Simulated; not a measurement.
An input (plane waves, PAW) for BaPtSb-type PaPdSi that has something wrong with it:

```yaml
crystal:
  lattice:
    - [4.21263584869, 1.36602473307e-10, 0.0]
    - [-2.106317924463, 3.64824966179, 0.0]
    - [0.0, 0.0, 3.6754350493]
  atoms:
    - { symbol: Pa, position: [0.0, 0.0, 0.0], spin: 2.0 }
    - { symbol: Pd, position: [0.6666666666667, 0.3333333333333, 0.5] }
    - { symbol: Si, position: [0.3333333333333, 0.6666666666667, 0.5] }
basis:
  ecutwfc: 420
  ecutrho_ratio: 4
kpoints:
  mp_grid: { grid: [8, 8, 8] }
hamiltonian:
  xc: pbesol
scf:
  occupations: { method: gaussian, width: 0.05 }
  conv_thr: 0.3
  max_iter: 75
output:
  forces: true
  stress: true
magnetization:
  spin_polarized: true
```

Launched as:
```sh
dft run input.yaml --threads 4 --pin off --max-ram 4096MiB --backend cpu --events-out ev --progress --plain --runs-dir out
```

Question: What is wrong with it?

Answer: A keyword of another program. Against the sound input: scf.conv_thr: 0.3 (the cap on iterations is only a precaution).

What the program printed:

```
Error: YAML parse error: error: line 19 column 3: unknown field `conv_thr`, expected one of max_iter, algorithm, n_extra_bands, self_checks, convergence, lower_state_search, omitted_lower_state_checks, lower_solution_reach, mixing, occupations, eigensolver, initial_density, exx
  --> <input>:19:3
   |
```

The input was refused before any iteration. It ran for 0.01 s on 4 threads of Arm Neoverse V1, on a shared host, peak memory 0.07 GiB. The run before the change (PBEsol, 420 eV, 8×8×8 mesh) gave:

```tsv
run	P (GPa)	gap on the mesh (eV)	cell moment (μB)	largest force component (eV/Å)
sound	0.0	metal	0.00	0.000
```

The two runs also differ in their start: the sound one had the moments 0.05, 0.00, 0.00 μB typed, and went on from the state of an earlier run.

This is a trial structure made by placing the elements on a prototype's sites, so it needn't be the stable form.

Of that run: The run wasn't fully tested for a lower electronic state. The starting moments died out; a magnetic state reached from other starts isn't excluded.
